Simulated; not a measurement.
Input:

SrTiO$_{3}$:
```cif
data_O3SrTi
_chemical_formula_sum 'Sr1 Ti1 O3'
_space_group_name_H-M_alt 'P 1'
_space_group_IT_number 1
_cell_length_a 3.90683
_cell_length_b 3.90683
_cell_length_c 3.90683
_cell_angle_alpha 90.000
_cell_angle_beta 90.000
_cell_angle_gamma 90.000
loop_
_space_group_symop_operation_xyz
  'x, y, z'
loop_
_atom_site_label
_atom_site_type_symbol
_atom_site_fract_x
_atom_site_fract_y
_atom_site_fract_z
_atom_site_occupancy
Sr1 Sr 0.00000 0.00000 0.00000 1
Ti1 Ti 0.50000 0.50000 0.50000 1
O1 O 0.00000 0.50000 0.50000 1
O2 O 0.50000 0.50000 0.00000 1
O3 O 0.50000 0.00000 0.50000 1
```

This is the r²SCAN-relaxed structure.

Question: All from r²SCAN in a plane-wave PAW code, unless another level is named. Predict the Bader charges.

Answer: Sr +1.63, Ti +2.34, O -1.32 e.

Space group Pm-3m (cubic perovskite). The r²SCAN relaxation kept the symmetry of its start. No spin polarisation was allowed.

Potentials: the later of the program's two PAW sets.
